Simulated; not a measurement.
**AcP (rocksalt structure)**

The computed numbers are results of PBE, scalar-relativistic (no spin polarisation) in a plane-wave PAW code at 600 eV, Γ-centred 10×10×10 mesh, 0.05 eV Gaussian smearing; PAW files: the program's generated set soft_2.

```cif
data_structure
_symmetry_space_group_name_H-M 'P 1'
_symmetry_Int_Tables_number 1
_cell_length_a 4.4515
_cell_length_b 4.4515
_cell_length_c 4.4515
_cell_angle_alpha 60.000
_cell_angle_beta 60.000
_cell_angle_gamma 60.000
_cell_volume 62.37
loop_
_atom_site_label
_atom_site_type_symbol
_atom_site_fract_x
_atom_site_fract_y
_atom_site_fract_z
_atom_site_occupancy
Ac1 Ac 0.50000 0.50000 0.50000 1
P1 P 0.00000 0.00000 0.00000 1
```

The start was a prototype's sites filled with these elements, not a measured cell.

The cell above was scaled in volume, its shape and atoms being fixed by the lattice's symmetry. Energies are counted from the cell above.

Cell and atoms are those of this level's equilibrium.

| V (Å³/atom) | ΔE (meV/atom) | P from the stress (GPa) |
| --- | --- | --- |
| 29.472 | 21.53 | 4.20 |
| 29.940 | 11.11 | 2.94 |
| 30.563 | 2.69 | 1.40 |
| 31.187 | 0.00 | 0.00 |
| 31.811 | 2.49 | -1.26 |
| 32.435 | 9.67 | -2.41 |
| 33.370 | 28.24 | -3.92 |
| 34.306 | 54.98 | -5.21 |

Question: Do the energies and the pressures agree? Compare −ΔE/ΔV between neighbouring points (1 meV/Å³ = 0.1602 GPa) with the mean of their pressures.

Answer: 
| interval (Å³/atom) | −ΔE/ΔV (GPa) | mean P (GPa) |
| --- | --- | --- |
| 29.47 to 29.94 | 3.6 | 3.6 |
| 29.94 to 30.56 | 2.2 | 2.2 |
| 30.56 to 31.19 | 0.7 | 0.7 |
| 31.19 to 31.81 | -0.6 | -0.6 |
| 31.81 to 32.43 | -1.8 | -1.8 |
| 32.43 to 33.37 | -3.2 | -3.2 |
| 33.37 to 34.31 | -4.6 | -4.6 |
They differ by 0.02 GPa at most.

Question: What do the two routes give for V0, B0 and B0′?

Answer: A third-order Birch–Murnaghan fit of the energies: V0 = 31.19 Å³/atom, B0 = 66 GPa, B0′ = 4.1. A polynomial of P in ln V, with B = −dP/d ln V at P = 0: V0 = 31.19 Å³/atom, B0 = 66 GPa, B0′ = 4.0.

Gaps on the mesh from the smallest volume to the largest (eV): metal, metal, 0.04, 0.08, 0.12, 0.15, 0.20, 0.24.

B0·V0 = 66.4 GPa × 31.19 Å³ = 12.93 eV/atom sets the scale: near the minimum ΔE ≈ ½ B0 V0 x², with x = V/V0 − 1, and a pressure of 0.7 GPa squeezes the volume by about 1 %. At the ends of the curve: x = −5.5 % predicts 19.6 meV/atom and the run gives 21.5; x = +10.0 % predicts 64.6 meV/atom and the run gives 55.0. The curve is steeper than the parabola on the compressed side and flatter on the expanded side: the bulk modulus rises with pressure.

These numbers lack spin–orbit coupling.

Run times: 8 of the runs behind this (PBE single point; inputs of 2 atoms) took 2.9 to 16 s of wall time each (median 3.3 s), on 2 threads of Arm Neoverse V1. Launch command: `dft run input.yaml --threads 2 --pin off --max-ram 3072MiB --backend cpu --events-out ev --progress --plain --runs-dir out`. The hosts were shared with other jobs. The program was a development build.
